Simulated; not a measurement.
# How far is this Al4Ni from the hull?

Computed with DFT PBE, scalar-relativistic, plane waves, PAW. Settings: cutoff 420 eV, Γ-centred meshes spaced at most about 0.3 Å⁻¹, and about 0.25 Å⁻¹ or finer for metals (2π included), Gaussian smearing. No spin polarisation.

Formation energies are uncorrected and refer to the elements' standard structures at the same level.

All energies are static (0 K, no zero-point motion). A magnetic state wasn't ruled out in cells without spin, among them Al4Ni Im-3m.

The competitors are the elements and 8 reference phases of this chemical system (from databases or known types: Al2Ni3, Al3Ni, Al3Ni2, Al3Ni5, Al4Ni3, AlNi, AlNi2, AlNi3), relaxed at the same level; other known phases may be missing.

The candidate was reached from: NiHg4 type (Im-3m).

```yaml
crystal:
  lattice:
    - [-2.79716, 2.79716, 2.79716]
    - [2.79716, -2.79716, 2.79716]
    - [2.79716, 2.79716, -2.79716]
  atoms:
    - { symbol: Al, position: [0.00000, 0.00000, 0.50000] }
    - { symbol: Al, position: [0.50000, 0.00000, 0.00000] }
    - { symbol: Al, position: [0.50000, 0.50000, 0.50000] }
    - { symbol: Al, position: [0.00000, 0.50000, 0.00000] }
    - { symbol: Ni, position: [0.00000, 0.00000, 0.00000] }
```

Task: Is it stable, and against what?

Result: Not stable. Its formation energy is -0.095 eV/atom. The lowest competing mixture at this composition is this:

| phase | space group | source | share of atoms | ΔE_f (eV/atom) |
| --- | --- | --- | --- | --- |
| Al | - | element | 0.2000 | 0.000 |
| Al3Ni | Pnma (No. 62) | Materials Project | 0.8000 | -0.406 |

The mixture lies at -0.325 eV/atom, and the candidate lies 0.23 eV/atom above it. The candidate matches no cell in the subsets of the Crystallography Open Database and the Materials Project at hand. A phase this far over the hull is unlikely to be made.
